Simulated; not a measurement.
Here is the system:

Zr$_{6}$CoTe$_{2}$:
```
CELL_PARAMETERS angstrom
      7.76348     0.00000     0.00000
     -3.88174     6.72337     0.00000
      0.00000     0.00000     3.64763
ATOMIC_POSITIONS crystal
  Zr 0.23708 0.23708 0.00000
  Zr 0.00000 0.76292 0.00000
  Zr 0.76292 0.00000 0.00000
  Zr 0.59401 0.59401 0.50000
  Zr 0.00000 0.40599 0.50000
  Zr 0.40599 0.00000 0.50000
  Co 0.00000 0.00000 0.50000
  Te 0.66667 0.33333 0.00000
  Te 0.33333 0.66667 0.00000
```

This is the r²SCAN-relaxed structure.

Q: All from the unnamed program at the r²SCAN level (PAW), unless another level is named. Predict the electronic character.

A: metallic (no gap).

Q: Predict the formation energy from the elements (no fitted shifts).

A: -0.62 eV/atom.

Q: Predict the density of states at the Fermi level.

A: 0.61 states/eV per atom (mean over ±0.08 eV).

Space group P-62m. The first step of the workflow began from a Materials Project structure, measured or hypothetical; the Crystallography Open Database copy checked does not list it. Its standing as an ambient phase is unchecked. The r²SCAN relaxation kept the symmetry of its start; whether a distortion lowers the energy is not shown. No spin polarisation was allowed. With an odd number of electrons in the cell and no spin polarisation, the count alone makes it a metal. The references are the lowest solids computed at this level, not always the standard phases. Spin–orbit coupling is left out wherever it is not named.

Potentials: the later of the program's two PAW sets.
